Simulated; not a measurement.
# How much do the gradients of SnO2 with Zr replacing Sn depend on the method?

Cell: a supercell of SnO2 (rutile type, P4_2/mnm) built from a refined structure from the COD, with the ions relaxed around the defect (PBE).

Space group Fmmm (No. 69); a = 6.3730, b = 13.4011, c = 13.4011 Å.

```
site  Wyckoff  site symmetry       x       y       z
  Zr       4a            mmm  0.0000  0.0000  0.0000
 Sn2       4b            mmm  0.5000  0.0000  0.0000
 Sn3       8c          2/m..  0.0000  0.7500  0.7500
 Sn5       8d          .2/m.  0.7500  0.0000  0.7500
 Sn7       8e          ..2/m  0.7500  0.2500  0.0000
  O9       8i            mm2  0.0000  0.0000  0.8459
 O10       8i            mm2  0.5000  0.0000  0.8482
 O11      16m            m..  0.0000  0.7479  0.5976
 O13      16k            .2.  0.7500  0.8474  0.7500
 O15      16o            ..m  0.7481  0.0981  0.0000
```

One atom of each set is listed; the run and its k-mesh use a cell of 24 atoms with edges of 7.42, 7.42, 7.42 Å.

First run. Computed with an electronic-structure code: DFT, PBE, plane waves and PAW, scalar-relativistic, 420 eV cutoff, Γ-centred 4×4×4 k-points, Fermi–Dirac smearing 0.01 eV.

```tsv
site	V_zz (10²¹ V/m²)	η
Zr	8.39	0.38
Sn2	3.89	0.29
Sn3	5.91	0.35
Sn5	6.48	0.60
Sn7	6.34	0.23
O9	-7.28	0.74
O10	-10.50	0.12
O11	-10.57	0.16
O13	-10.54	0.16
O15	7.40	0.79
```

Second run. The same atoms and settings, except that the functional is r2SCAN and the cutoff is 500 eV.

Problem. What does the second run give?

Solution. 

```
site    V_zz     η  change of V_zz
  Zr    8.44  0.41           +0.05
 Sn2    4.10  0.25           +0.21
 Sn3    5.86  0.34           -0.05
 Sn5    6.40  0.58           -0.08
 Sn7    6.26  0.20           -0.08
  O9   -7.08  0.79           +0.20
 O10  -10.22  0.10           +0.28
 O11  -10.29  0.14           +0.28
 O13  -10.26  0.14           +0.28
 O15    7.21  0.80           -0.19
```

The largest change of V_zz is on O10, from -10.50 to -10.22. In per cent, |V_zz| changes by +1 on Zr, -1 to +6 on Sn, -3 on O (all sites that start above 0.5). Isomer shifts (Sn against SnO₂, from the density at the nucleus and a line fitted to measured compounds for each functional; the lines scatter by about 0.1 mm/s, so smaller changes between functionals mean little): Sn2 -0.07 → -0.05 mm/s; Sn3 -0.04 → -0.02 mm/s; Sn5 -0.03 → -0.02 mm/s; Sn7 -0.04 → -0.03 mm/s.

The defect repeats with the cell of 24 atoms, so it feels its images: sites between two images don't show the values beside a lone defect, and zeros or small values of η there can come from the images' arrangement. O and Sn carry a gradient in the pure host already, so the values there aren't the defect's effect alone. The relaxation keeps the site symmetry mmm of the start, so the impurity can't leave its site; a start off the site could end lower. Without spin–orbit coupling (the program notes it for Sn and Zr) the gradients can shift by some per cent, and by up to a factor of two, as the program warns.
For the first run: The cell keeps the host's lattice, where the PBE pressure is 12 GPa.
For the second run: With these PAW files V_zz is typically within 2 to 3 % of all-electron values, but misses above 10 % occur on Sn. The cell keeps the host's lattice, where the r2SCAN pressure is 5 GPa.

Of two timed runs behind this (inputs of 24 atoms), the shorter took 1.7 min of wall time and the longer 1.8 min, on one thread of Arm Neoverse V2. Launch command: `dft run input.yaml --threads 1 --pin off --max-ram 3072MiB --backend cpu --events-out ev --progress --plain --runs-dir out`. The machines were shared, so the times are rough. The program was a development build.
